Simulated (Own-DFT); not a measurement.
# Which arrangement is lower? As24Ga24, 48 atoms

Calculated results; nothing here was measured. They come from Own-DFT, an in-house plane-wave density functional program, since retired, whose code no person has reviewed. Each row is one single-point run on a periodic cell that was not relaxed, without spin or spin-orbit coupling.

Settings of every run: PBE; PseudoDojo norm-conserving scalar-relativistic files; cutoff 42 hartree; 4 x 4 x 2 k mesh centred on Gamma; Fermi-Dirac smearing of 0.1 eV.

Known limits, some of them of some rows only: forces on such cells moved up to 12 meV/angstrom on a denser k mesh; forces on such cells passed a denser k mesh, each cell not checked; stress not checked against mesh or cutoff.

All cells hold the same atoms in the same cell, with vectors in Å (5.653, -5.653, 0.000); (0.000, 5.653, -5.653); (11.307, 11.307, 11.307); where a plane is slipped, the third vector is tilted by the slip. Every atom was moved at random from its ideal site; u is the rms move along one axis. E is the free energy of the cell above the lowest run. The arrangements:

- A: twinned zincblende GaAs
- B: zincblende GaAs, one glide plane slipped by 0.80 of a partial step (1.85 Å)
- C: zincblende GaAs, one glide plane slipped by 0.90 of a partial step (2.08 Å)
- D: zincblende GaAs, one glide plane slipped by 1.00 of a partial step (2.31 Å)

```
arrangement,u (Å),E (eV)
A,0.0268,0.000
A,0.0286,0.090
A,0.0316,0.188
A,0.0591,2.483
A,0.0612,2.036
A,0.0646,2.702
B,0.0284,2.694
B,0.0304,2.857
B,0.0309,2.594
B,0.0590,4.387
B,0.0613,4.807
B,0.0617,4.250
C,0.0299,1.071
C,0.0301,1.047
C,0.0349,0.788
C,0.0574,3.387
C,0.0582,2.977
C,0.0602,3.056
D,0.0262,0.032
D,0.0312,0.126
D,0.0327,0.293
D,0.0577,1.981
D,0.0593,2.213
D,0.0630,2.337
```

Question: once the cost of the random moves is taken out, how do the arrangements rank?

## Worked answer

Fit E = a + b u², with one b for all and one a for each arrangement, and with residuals divided by u², since the noise grows with the moves. Then b = 736 eV/Å², the scatter at u = 0.04 Å is 0.20 eV, and against A:

- B: 2.57 ± 0.08 eV (higher)
- C: 0.83 ± 0.09 eV (higher)
- D: 0.01 ± 0.08 eV (not told apart from A)

These are energies of unrelaxed cells. Relaxing the atoms lowers the strained arrangements most, so the gaps would shrink and small ones could change sign.
